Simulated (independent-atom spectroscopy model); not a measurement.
Angle-resolved photoemission from 8.4 nm Sc on Si

Simulated: angle-resolved photoelectron peak ratio of a uniform film on a substrate, with effective attenuation lengths from TPP-2M inelastic mean free paths (nominal band gaps) corrected for elastic scattering by the single-scattering albedo, Dirac-Hartree-Slater cross sections, magic-angle geometry in the dipole approximation. Angles are from the surface normal. Film Sc (2.67 g/cm³) on Si (2.33 g/cm³), photon energy 1253.6 eV, peaks Sc 2p3/2 (film) and Si 2s (substrate).

Attenuation lengths: 2.02 nm for the film peak in the film, 2.51 nm for the substrate peak in the film and 2.33 nm in the substrate.

The ratio is R = R∞·[1 − exp(−d/(L_f cos θ))]/exp(−d/(L_s cos θ)), with L_f and L_s the first two lengths and R∞ = 2.987 the ratio of the bulk signals, which holds the third.

```csv
emission angle (°),film/substrate ratio
0,83.4
10,87.9
20,104
30,141
40,234
```
